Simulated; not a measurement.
## CsCl-type FrCl

Method: PBE, scalar-relativistic; no spin polarisation; PAW, 600 eV, Γ-centred 6×6×6 mesh, 0.05 eV Gaussian smearing; PAW files: the program's generated set soft_2.

```
Fr Cl
1.0
     4.29305    0.00000    0.00000
     0.00000    4.29305    0.00000
     0.00000    0.00000    4.29305
Fr Cl
1 1
Direct
  0.00000 0.00000 0.00000
  0.50000 0.50000 0.50000
```

The structure was built from a prototype; whether the compound forms in it isn't claimed.

The cell has space group Pm-3m (read at 0.01 Å). In it the stress is 0.01, 0.01, 0.01, 0.00, 0.00, 0.00 GPa and the largest force component 0.000 eV/Å. Each change below starts from this cell, without further relaxation. Stress is in GPa, positive in compression, in the order xx, yy, zz, yz, xz, xy; energies are counted from the cell above.

Question: What happens when atom 2 (Cl) is moved by 0.20 Å along z?

Answer: The energy changes by 10.6 meV per cell, and the force on it along the shift is -0.108 eV/Å (−F/u = 0.54 eV/Å²). Stress: 0.18, 0.18, 0.15, 0.00, 0.00, 0.00.
```tsv
atom	Fx (eV/Å)	Fy	Fz
Fr1	0.000	0.000	0.108
Cl2	0.000	0.000	-0.108
```
In a harmonic crystal the energy would rise by −½F·u = ½ × 0.54 × 0.20² eV = 10.8 meV, which matches.

Question: What stress follows from an engineering strain of 3 % in zz, atoms carried along?

Answer: -0.13, -0.13, -0.85, 0.00, 0.00, 0.00 GPa; the energy changes by 6.3 meV per cell. The gap on the mesh goes from 4.34 eV to 4.21 eV.
The change of the stress over the strain gives a clamped-atom stiffness of about 29 GPa for this component, a secant value that lies under the elastic constant in tension and over it in compression, by several per cent for each per cent of strain.
In a harmonic crystal the energy would rise by V(½Cε² − σ₀ε), with σ₀ the stress of the unstrained cell, = 6.2 meV, which matches.

Question: What stress follows from an engineering strain of 1 % in yz, atoms carried along?

Answer: 0.02, 0.02, 0.02, -0.05, 0.00, 0.00 GPa; the energy changes by 0.1 meV per cell.
The change of the stress over the strain gives a clamped-atom stiffness of about 4.8 GPa for this component.

Question: All atoms and the cell are disturbed at random:
```
CELL_PARAMETERS angstrom
4.24550 0.01142 -0.00631
0.01142 4.30923 -0.05534
-0.00631 -0.05534 4.31661
ATOMIC_POSITIONS crystal
Fr 0.00668 0.01873 0.01221
Cl 0.49332 0.48127 0.48779
```
Give the energy change, the stress and the forces.

Answer: 14.6 meV per cell; stress 0.51, 0.10, 0.07, 0.26, 0.06, 0.05 GPa.
| atom | Fx (eV/Å) | Fy | Fz |
| --- | --- | --- | --- |
| Fr1 | -0.034 | -0.102 | -0.080 |
| Cl2 | 0.034 | 0.102 | 0.080 |

Question: All atoms and the cell are disturbed at random:
```
CELL_PARAMETERS angstrom
4.30113 0.01546 -0.02151
0.01546 4.23607 0.01230
-0.02151 0.01230 4.37275
ATOMIC_POSITIONS crystal
Fr 0.99465 0.99054 0.98569
Cl 0.50535 0.50946 0.51431
```
Give the energy change, the stress and the forces.

Answer: 9.5 meV per cell; stress 0.03, 0.41, -0.39, 0.04, 0.09, -0.01 GPa. The gap on the mesh goes from 4.34 eV to 4.28 eV.
| atom | Fx (eV/Å) | Fy | Fz |
| --- | --- | --- | --- |
| Fr1 | 0.027 | 0.039 | 0.064 |
| Cl2 | -0.027 | -0.039 | -0.064 |

1 move too small to change the energy by 0.15 meV is left out.

Kohn–Sham gaps of semilocal functionals lie under measured ones, often by a third or more. These numbers lack spin–orbit coupling.

Time and hardware: 6 timed runs behind this (PBE single point; inputs of 2 atoms) needed 3.4 to 15 s of wall time each (median 8.4 s), on 2 threads of Arm Neoverse V2. Launch command: `dft run input.yaml --threads 2 --pin off --max-ram 3072MiB --backend cpu --events-out ev --progress --plain --runs-dir out`. The hosts were shared, and the program was a development build.
